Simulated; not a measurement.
According to DFT-PBE with PAW potentials, NiPt$_{3}$ in the Cu3Au type structure (Pm-3m) relaxes to a = 3.877 Å. Ni has 12 nearest neighbours from 2.74 Å (cuboctahedral); Pt has 12 nearest neighbours from 2.74 Å (cuboctahedral). Its formation energy from the elements is -0.067 eV/atom, with no fitted shifts.

Electronic character: metallic (no gap). The magnetic state found is ferromagnetic. The net moment is 0.26 μB per atom.

The first step of the workflow began from a Materials Project structure, measured or hypothetical; the Crystallography Open Database copy checked does not list it. Whether it is the stable phase at ambient conditions was not checked. The cell was relaxed with PBE under the symmetry of its start; whether a distortion lowers the energy is not shown. The final state is ferromagnetic, chosen from 4 collinear starts compared on coarse meshes (ties went to the first, and starts can fall back to one state), not a proven ground state. The references are the lowest solids computed at this level, not always the standard phases. Scalar-relativistic: spin–orbit coupling is off unless named, which matters more the heavier the elements.

Potentials: the later of the program's two PAW sets.
